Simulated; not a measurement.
KNbO3:
```xyz
5
Lattice="3.9926 0.0000 0.0000 0.0000 3.9926 0.0000 0.0000 0.0000 4.2230" Properties=species:S:1:pos:R:3 pbc="T T T"
Nb     1.9963     1.9963     2.0734
O      1.9963     1.9963     0.2397
K      0.0000     0.0000     0.0363
O      1.9963     0.0000     2.2924
O      0.0000     1.9963     2.2924
```

Relaxed with PBE. PBE in a plane-wave PAW code gives a gap of 1.60 eV.

Question: What gap does HSE06 give on the same cell (PAW)?

Answer: 2.88 eV, 1.28 eV more. The hybrid was solved on a coarser mesh and at special points; its gap is the smallest among all of these.

```json
[
 {"k": "Γ", "v1 PBE": "-0.88", "c1 PBE": "1.60", "v1 HSE06": "-0.94", "c1 HSE06": "2.88"},
 {"k": "Z", "v1 PBE": "-0.84", "c1 PBE": "1.67", "v1 HSE06": "[?]", "c1 HSE06": "[?]"},
 {"k": "M", "v1 PBE": "-0.02", "c1 PBE": "4.30", "v1 HSE06": "-0.02", "c1 HSE06": "5.79"},
 {"k": "A", "v1 PBE": "0.00", "c1 PBE": "4.95", "v1 HSE06": "[?]", "c1 HSE06": "[?]"},
 {"k": "R", "v1 PBE": "-0.42", "c1 PBE": "4.10", "v1 HSE06": "[?]", "c1 HSE06": "[?]"},
 {"k": "X", "v1 PBE": "-1.47", "c1 PBE": "2.72", "v1 HSE06": "[?]", "c1 HSE06": "[?]"}
]
```

Question: Top valence (v1) and lowest conduction level (c1) in eV from each method's valence maximum (which need not be a listed point): supply the withheld HSE06 values.

Answer: 
- R, v1 HSE06: -0.45
- R, c1 HSE06: 5.58
- X, v1 HSE06: -1.60
- X, c1 HSE06: 4.04
- A, v1 HSE06: 0.00
- A, c1 HSE06: 6.54
- Z, v1 HSE06: -0.90
- Z, c1 HSE06: 2.96

Cost on shared cores: the PBE run (SCF on a 7×7×7 mesh, then bands and DOS) around 70 core-seconds (rough), the HSE06 run (SCF on 4×4×4, then a few points) around 2.5 core-minutes (rough); the tasks are unlike.

Space group P4mm. This is a known high-temperature phase of the composition, computed here at zero pressure and temperature. Symmetry was held in the PBE relaxation. At this level the phase is dynamically unstable (imaginary phonons). The run is not spin-polarised. Spin–orbit coupling is left out wherever it is not named.

Potentials: the later of the program's two PAW sets.
